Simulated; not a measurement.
MoF₃:
```
CELL_PARAMETERS angstrom
      2.71726     1.56881     4.72909
     -2.71726     1.56881     4.72909
      0.00000    -3.13762     4.72909
ATOMIC_POSITIONS crystal
  Mo 0.50000 0.50000 0.50000
  Mo 0.00000 0.00000 0.00000
  F  0.84481 0.25000 0.65519
  F  0.15519 0.75000 0.34481
  F  0.25000 0.65519 0.84481
  F  0.75000 0.34481 0.15519
  F  0.65519 0.84481 0.25000
  F  0.34481 0.15519 0.75000
```
The run is spin-polarised; directions of the spins, atom by atom: ↓ ↑ 0 0 0 0 0 0.

x, y and z are the axes in which the lattice vectors are written.

Task: Give the high-frequency dielectric tensor and the Born effective charge tensors of the independent atoms from DFPT, DFT-PBEsol with PAW potentials.

Result: 
ε∞:
```
4.32  0.00  0.00
0.00  4.32  0.00
0.00  0.00  4.63
```
Z* of atom 1 (Mo), rows: field, columns: displacement, in e:
```
 3.65   0.50   0.00
-0.50   3.65   0.00
 0.00   0.00   3.95
```
Z* of atom 3 (F), rows: field, columns: displacement, in e:
```
-1.59   0.65  -1.05
 0.65  -0.84   0.61
-1.02   0.59  -1.32
```

Static charges for comparison (Bader): Mo1 +2.07, F3 -0.69 e. Born charges measure polarisation by displacement and can exceed these by far.

Space group R-3c. The workflow started from a Materials Project entry (that database holds measured and hypothetical structures alike); the Crystallography Open Database files this formula in space group No. 167, but the cells were not matched. Whether it is the stable phase at ambient conditions was not checked. The PBEsol relaxation kept the symmetry of its start, as lowered by the spin order; whether a distortion lowers the energy is not shown. Magnetic state: antiferromagnetic, chosen from 5 collinear starts compared on coarse meshes (ties went to the first, and starts can fall back to one state), not a proven ground state. No Hubbard U is applied. Scalar-relativistic: spin–orbit coupling is off unless named, which matters more the heavier the elements.

Potentials: the later of the program's two PAW sets.
